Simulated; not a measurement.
A comparison from first-principles data. Gaps differ from one level of theory to the next, and quantities that depend exponentially on the gap inherit the difference many times over.

Si is included as a familiar case. T = 400 K, k_BT = 0.03447 eV. HSE06 is the comparison here, not the truth.

Where the numbers come from: the r²SCAN gap: r²SCAN, on the r²SCAN cell; the HSE06 gap: HSE06, on the r²SCAN cell.

Runs started from generated or typed cells of the structure named: β-Si3N4; Si. Whether these are the forms stable at ambient conditions was not checked: LuPO4 (I4₁/amd, tI24). No claim is made that these are known or stable phases: Ta2O5 (Pmmn, oP14). Spin–orbit coupling is left out unless named; it moves the gap of Ta2O5 (Pmmn, oP14), LuPO4 (I4₁/amd, tI24) by under 0.05 eV.

| crystal | r²SCAN gap (eV) | HSE06 gap (eV) |
|---|---|---|
| Ta2O5 (Pmmn, oP14) | 2.87 | 3.85 |
| LuPO4 (I4₁/amd, tI24) | 6.87 | 8.03 |
| β-Si3N4 | 4.99 | 5.77 |
| Si (diamond type), reference | 0.77 | 1.14 |

Model: opening = HSE06 − r²SCAN; ratio = HSE06/r²SCAN; n_i ∝ exp(−E_g/2k_BT), so decades = opening/(2k_BT ln 10); edge shift = 1239.8 nm × (1/first gap − 1/last gap).

Problem. Compute gap opening, ratio, change in n_i and edge shift for LuPO4 (I4₁/amd, tI24), showing the steps.

Solution. 
gap opening: 8.03 − 6.87 = 1.160 eV; ratio: 8.03/6.87 = 1.17; change in n_i: 1.160/(2 × 0.03447 × 2.3026) = 7.3 decades; edge shift: 1239.8/6.87 − 1239.8/8.03 = 26.1 nm.

Problem. Rank all rows by gap opening, highest first.

Solution. The same steps for every row:

```csv
crystal,opening (eV),ratio,change in n_i (decades),edge shift (nm)
"Ta2O5 (Pmmn, oP14)",0.980,1.34,6.2,110
"LuPO4 (I4₁/amd, tI24)",1.160,1.17,7.3,26.1
β-Si3N4,0.780,1.16,4.9,33.6
"Si (diamond type), reference",0.370,1.48,2.3,523
```

Ranking by gap opening, highest first: LuPO4 (I4₁/amd, tI24) (1.160 ± 0.099), Ta2O5 (Pmmn, oP14) (0.980 ± 0.099), β-Si3N4 (0.780 ± 0.099), Si (0.370 ± 0.099). The ± follows from allowances picked for this note (r²SCAN gap 0.07 eV, HSE06 gap 0.07 eV), carried to first order and added in quadrature; ≈ joins neighbours closer than their two ± added in quadrature.

All gaps of a row belong to one cell; the dearer levels use coarser meshes. Where several phases of a formula are at hand, those over 0.1 eV/atom above the lowest were not drawn (by r²SCAN where it compared them, else by the largest value; a layered or molecular lowest phase counts only with a dispersion term); other phases could lie lower still. Crystals of Pb, Bi, Tl or Hg, those whose gap spin–orbit coupling moves by over 0.3 eV, and those of Te, I or Sb with no such test at hand were not drawn. The rows are a sample and no shortlist: familiar crystals first, some related and some not, whatever their agreement with measurement; tables with many equal figures were not kept. Limits of the draw: first gap over 0.2 eV; no magnets, V to Ni, Ru, Rh, Os or Ir; no unfamiliar magnets, and cubic perovskites only if shown or known to be stable. As a rule kept out of such tables: open-shell compounds run without a Hubbard term, cells found unstable in the tests at hand, cells close to a higher symmetry, and runs set to a pressure or over 12 % in volume from the crystal's fullest run.
